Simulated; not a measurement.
# The Ge–Bi system

These are results of DFT PBE, scalar-relativistic, plane waves, PAW, not measurements. Settings: cutoff 420 eV, Γ-centred meshes spaced at most about 0.3 Å⁻¹, and about 0.25 Å⁻¹ or finer for metals (2π included), Gaussian smearing. No spin polarisation.

Energies over the elements count from the elements' standard structures at the same level, with no fitted energy shifts.

Temperature and zero-point effects are left out. These runs have no spin–orbit coupling, which can matter for Bi.

Database cells and invented structures were relaxed alike (other known phases may be missing); the table has the lowest at each composition. The lowest database cell of Ge (-0.003) lies slightly below the reference, and the hull starts from that value.

```csv
phase,lowest structure,reached from,V (Å³/atom),ΔE_f (eV/atom),above hull (eV/atom),gap on mesh (eV)
Ge3Bi,Pm-3m (No. 221),Cu3Au (L1_2) type (Pm-3m),23.0,0.355,0.357,0.00
Ge2Bi,R-3m (No. 166),cadmium chloride type (R-3m),25.2,0.239,0.241,0.00
Ge3Bi2,R-3m (No. 166),In2Te3 type (R-3m),25.6,0.205,0.207,0.00
GeBi,Fm-3m (No. 225),rock salt type (Fm-3m),27.2,0.207,0.208,0.00
GeBi2,I4/mmm (No. 139),CaC2 type (I4/mmm),28.0,0.189,0.190,0.00
GeBi3,P6_3/mmc (No. 194),Ni3Sn (D0_19) type (P6_3/mmc),29.0,0.223,0.223,0.00
```

No compound lies below the elements; the nearest is GeBi2 at 0.189 eV/atom.

GeBi2 in this cell would release 190 meV/atom by parting into 33.3 % Ge + 66.7 % Bi (shares of atoms). Ge3Bi2 in this cell would release 207 meV/atom by parting into 60.0 % Ge + 40.0 % Bi (shares of atoms). GeBi in this cell would release 208 meV/atom by parting into 50.0 % Ge + 50.0 % Bi (shares of atoms). Some candidate types were left out of the draw beforehand, so a known form may be missing.
